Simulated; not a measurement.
SbO$_{2}$:
```cif
data_O8Sb4
_chemical_formula_sum 'Sb4 O8'
_space_group_name_H-M_alt 'P 1'
_space_group_IT_number 1
_cell_length_a 6.59339
_cell_length_b 6.59339
_cell_length_c 5.52984
_cell_angle_alpha 77.656
_cell_angle_beta 102.344
_cell_angle_gamma 136.130
loop_
_space_group_symop_operation_xyz
  'x, y, z'
loop_
_atom_site_label
_atom_site_type_symbol
_atom_site_fract_x
_atom_site_fract_y
_atom_site_fract_z
_atom_site_occupancy
Sb1 Sb 0.71207 0.71207 0.75000 1
Sb2 Sb 0.28793 0.28793 0.25000 1
Sb3 Sb 0.50000 0.00000 0.00000 1
Sb4 Sb 0.00000 0.50000 0.50000 1
O1 O 0.49099 0.67935 0.03435 1
O2 O 0.50901 0.32065 0.96565 1
O3 O 0.67935 0.49099 0.46565 1
O4 O 0.32065 0.50901 0.53435 1
O5 O 0.84622 0.22357 0.80964 1
O6 O 0.15378 0.77643 0.19036 1
O7 O 0.22357 0.84622 0.69036 1
O8 O 0.77643 0.15378 0.30964 1
```

Relaxed with PBE.

Problem. Which orbitals make up the states near the band edges in PBE in a plane-wave PAW code?

Solution. Top 1 eV of the valence band: O 2p 80 %, Sb 5s 11 %, Sb 5p 6 %. Bottom 1 eV of the conduction band: O 2p 36 %, Sb 5s 33 %, Sb 5p 17 %, O 2s 11 %. Projections are on Löwdin-orthogonalised atomic valence shells; empty p or d shells of many metals are not among them.

Problem. Tabulate the density of states.

Solution. States/eV per cell of 12 atoms, in 0.25 eV bins, energy from the valence-band maximum.

```csv
E (eV),total,O 2p,Sb 5p,Sb 5s
-7.85,1.62,0.72,0.07,0.64
-7.60,0.85,0.38,0.04,0.35
-7.35,1.42,0.64,0.09,0.55
-7.10,1.72,0.82,0.14,0.60
-6.85,1.35,0.67,0.12,0.44
-6.60,1.02,0.53,0.11,0.30
-6.35,0.90,0.50,0.13,0.21
-6.10,2.64,1.75,0.59,0.20
-5.85,3.58,2.45,0.86,0.16
-5.60,4.38,3.03,1.07,0.13
-5.35,4.92,3.41,1.17,0.17
-5.10,5.32,3.62,1.24,0.27
-4.85,7.03,4.81,1.62,0.30
-4.60,5.89,4.05,1.26,0.29
-4.35,7.03,5.01,1.42,0.24
-4.10,5.29,3.92,0.98,0.12
-3.85,5.41,4.09,0.92,0.14
-3.60,5.75,4.50,0.89,0.11
-3.35,5.51,4.33,0.81,0.12
-3.10,6.57,5.31,0.82,0.12
-2.85,7.22,6.09,0.73,0.10
-2.60,5.21,4.48,0.45,0.08
-2.35,8.92,7.94,0.56,0.12
-2.10,9.66,8.82,0.44,0.11
-1.85,11.86,11.04,0.36,0.15
-1.60,13.39,12.64,0.30,0.15
-1.35,13.48,12.81,0.27,0.14
-1.10,12.57,11.87,0.22,0.24
-0.85,8.13,7.39,0.21,0.36
-0.60,6.79,5.50,0.36,0.80
-0.35,7.14,5.36,0.62,1.02
-0.10,3.43,2.20,0.46,0.71
0.15,0.00,0.00,0.00,0.00
0.40,0.00,0.00,0.00,0.00
0.65,0.00,0.00,0.00,0.00
0.90,0.00,0.00,0.00,0.00
1.15,0.00,0.00,0.00,0.00
1.40,0.00,0.00,0.00,0.00
1.65,0.00,0.00,0.00,0.00
1.90,0.00,0.00,0.00,0.00
2.15,0.54,0.19,0.10,0.17
2.40,1.15,0.43,0.19,0.38
2.65,1.43,0.52,0.24,0.49
2.90,1.82,0.63,0.33,0.61
3.15,1.84,0.64,0.38,0.57
3.40,1.84,0.60,0.45,0.54
3.65,3.60,0.89,1.56,0.65
3.90,3.18,0.82,1.38,0.54
4.15,3.07,0.63,1.80,0.29
4.40,3.04,0.67,1.73,0.31
4.65,5.66,1.38,3.24,0.51
4.90,5.01,1.33,2.55,0.67
5.15,4.73,1.12,2.61,0.51
5.40,3.72,0.85,2.17,0.33
5.65,5.00,1.09,3.07,0.32
5.90,2.35,0.49,1.48,0.13
6.15,2.84,0.59,1.74,0.19
6.40,3.35,0.68,2.14,0.17
6.65,3.73,0.75,2.46,0.15
6.90,4.41,0.96,2.87,0.18
```

Space group C2/c. The workflow started from a Materials Project entry (that database holds measured and hypothetical structures alike); the Crystallography Open Database files this formula in space group No. 15, but the cells were not matched. Its standing as an ambient phase is unchecked. The PBE relaxation kept the symmetry of its start; its stability against distortions is not shown here. Scalar-relativistic: spin–orbit coupling is off unless named, which matters more the heavier the elements.

Potentials: the later of the program's two PAW sets.
